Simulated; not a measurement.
MoSe₂:
```yaml
crystal:
  lattice:
    - [3.30774, 0.00000, 0.00000]
    - [-1.65387, 2.86458, 0.00000]
    - [0.00000, 0.00000, 13.16883]
  atoms:
    - { symbol: Mo, position: [0.66667, 0.33333, 0.25000] }
    - { symbol: Mo, position: [0.33333, 0.66667, 0.75000] }
    - { symbol: Se, position: [0.33333, 0.66667, 0.37570] }
    - { symbol: Se, position: [0.66667, 0.33333, 0.62430] }
    - { symbol: Se, position: [0.66667, 0.33333, 0.87570] }
    - { symbol: Se, position: [0.33333, 0.66667, 0.12430] }
```

Relaxed with r²SCAN+D4.

Problem. Give the optical modes at the zone centre with their infrared and Raman activity from DFPT, the unnamed program at the r²SCAN+D4 level (PAW).

Solution. Transverse frequencies, without the LO–TO term; a row sums one degenerate level.

```tsv
ω (cm⁻¹)	degeneracy	IR ((D/Å)²/amu)	Raman (Å⁴/amu)	activity	symmetry
23	2	0.00	2.0	Raman	E2g
41	1	0.00	0	silent	B1g
168	2	0.00	0	silent	E2u
170	2	0.00	3.3	Raman	E1g
244	1	0.00	0	silent	B2u
248	1	0.00	1100	Raman	A1g
287	2	0.00	420	Raman	E2g
287	2	4.05	0	IR	E1u
353	1	0.44	0	IR	A2u
355	1	0.00	0	silent	B1g
```

Problem. How high does the top mode go among those that the LO–TO term moves?

Solution. 291 cm⁻¹ for q along x, 291 cm⁻¹ for q along y, 355 cm⁻¹ for q along z.

Space group P6_3/mmc. The r²SCAN+D4 relaxation kept the symmetry of its start. No spin polarisation was allowed.

Potentials: the later of the program's two PAW sets.
